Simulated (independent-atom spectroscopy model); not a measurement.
## Data sheet for LaGeI from an independent-atom model

Density 5.609 g/cm³ (from a DFT-relaxed cell); formula mass 338 g/mol; mass fractions La 41.0 %, Ge 21.4 %, I 37.5 %.

**Photoelectron survey.** Peak areas are calculated for a homogeneous solid (computed cross sections, dipole angular factors, TPP-2M paths, tabulated binding energies of the elements, no chemical shifts). The TPP-2M gap parameter is set to 0, which shortens the paths if the solid is an insulator. At this photon energy non-dipole terms are ignored and TPP-2M is extrapolated. Listed are full shells bound by more than 14 eV, with kinetic energy above 150 eV and area above 1 % of the strongest (a doublet is listed only if both partners pass the cuts on binding and kinetic energy, and then whole if its stronger partner passes 1 %); Auger lines and the 2s levels of N, O and F are left out, and shallow levels are bands in real solids.

Conditions: photon energy 2984.3 eV, 90° between source and analyser.

```
binding energy (eV)  assignment  relative intensity
               16.8    La 5p3/2                 4.5
               19.3    La 5p1/2                 2.4
               29.2    Ge 3d5/2                 2.2
               29.8    Ge 3d3/2                 1.5
               34.3       La 5s                 2.7
               48.9     I 4d5/2                12.1
               50.6     I 4d3/2                 8.7
              102.5    La 4d5/2                20.5
              105.3    La 4d3/2                14.7
              120.8    Ge 3p3/2                14.8
              123.0        I 4p                31.5
              124.9    Ge 3p1/2                 7.8
              180.1       Ge 3s                12.6
              186.0        I 4s                10.8
              196.0    La 4p3/2                27.7
              205.8    La 4p1/2                14.4
              274.7       La 4s                13.3
              619.3     I 3d5/2                71.5
              630.8     I 3d3/2                50.6
              836.0    La 3d5/2               100.0
              853.0    La 3d3/2                70.8
              875.0     I 3p3/2                84.3
              931.0     I 3p1/2                42.8
             1072.0        I 3s                34.4
             1128.0    La 3p3/2                94.2
             1209.0    La 3p1/2                46.4
             1217.0    Ge 2p3/2                88.2
             1248.1    Ge 2p1/2                45.9
             1362.0       La 3s                34.7
             1414.6       Ge 2s                48.8
```

**X-ray fluorescence.** Simulated primary fluorescence of a thick homogeneous sample (Sherman equation, xraylib cascade cross sections); no secondary enhancement or detector response. Only a fixed set of main lines is modelled (Kα, Kβ; from Sc Lℓ, Lη, Lα, Lβ1-4,6,15, Lγ1-3; from Gd Mα and Mβ, which are rough), and Siegbahn partners within 80 eV are merged at their weighted mean. Lines under 1 keV or 0.3 % are left out.

Conditions: 15 keV photons, incidence 90°, take-off 30° from the surface.

```tsv
energy (keV)	assignment	relative intensity	depth (μm)
3.936	I Lα1,2	2.9	1.9
4.221	I Lβ1	2.0	2.2
4.292	I Lβ3,4	1.2	2.3
4.508	I Lβ2,15	0.56	2.6
4.649	La Lα1,2	4.8	1.8
5.042	La Lβ1	2.7	1.8
5.062	La Lβ4	0.55	1.8
5.143	La Lβ3	0.87	1.9
5.384	La Lβ2,15	0.83	1.9
5.792	La Lγ1	0.43	1.7
9.876	Ge Kα1,2	100.0	4.7
10.980	Ge Kβ1,3	17.9	5.9
11.101	Ge Kβ2	0.40	6.1
```

The depth is the 1/e sampling depth of each line in this geometry.

**Electron-excited X-ray lines.** Line intensities are computed for a thin foil, without absorption or detector efficiency. Only a fixed set of main lines is modelled (Kα, Kβ; from Sc Lℓ, Lη, Lα, Lβ1-4,6,15, Lγ1-3; from Gd Mα and Mβ, which are rough), and Siegbahn partners within 80 eV are merged at their weighted mean. Lines under 0.5 % are left out.

Conditions: 80 keV beam, spectrum up to 20 keV.

```tsv
energy (keV)	assignment	relative intensity
1.037	Ge Lℓ	4.9
1.068	Ge Lη	1.9
1.188	Ge Lα1,2	100.0
1.219	Ge Lβ1	42.2
1.291	Ge Lβ3,4	5.5
3.485	I Lℓ	3.1
3.780	I Lη	1.0
3.936	I Lα1,2	82.5
4.121	La Lℓ	3.2
4.221	I Lβ1	36.9
4.292	I Lβ3,4	15.1
4.371	I Lβ6	0.67
4.507	I Lβ2,15	11.5
4.529	La Lη	0.99
4.649	La Lα1,2	82.0
4.803	I Lγ1	5.3
5.042	La Lβ1	36.0
5.062	La Lβ4	5.5
5.065	I Lγ2,3	3.2
5.143	La Lβ3	8.4
5.212	La Lβ6	0.73
5.384	La Lβ2,15	13.4
5.792	La Lγ1	6.0
6.069	La Lγ2,3	3.2
9.876	Ge Kα1,2	66.3
10.980	Ge Kβ1,3	9.5
```

**Photon attenuation.** Computed as the mass-weighted sum of elemental attenuation coefficients from the Elam tables.

```csv
hν (keV),μ/ρ (cm²/g),half-value layer (mm),photo (%),coherent (%),incoherent (%)
1.82,2922,0.000423,99.8,0.2,0.0
2.17,1916,0.000645,99.6,0.4,0.0
5,475.0,0.00260,99.0,1.0,0.0
8.048,265.0,0.00466,98.8,1.2,0.0
8.28,245.9,0.00503,98.7,1.3,0.0
15,67.93,0.0182,97.4,2.5,0.1
30,10.50,0.118,92.4,6.6,1.0
50,11.28,0.110,96.2,2.8,1.0
122.1,1.078,1.15,83.5,6.5,10.1
150,0.6534,1.89,76.6,7.4,16.0
```
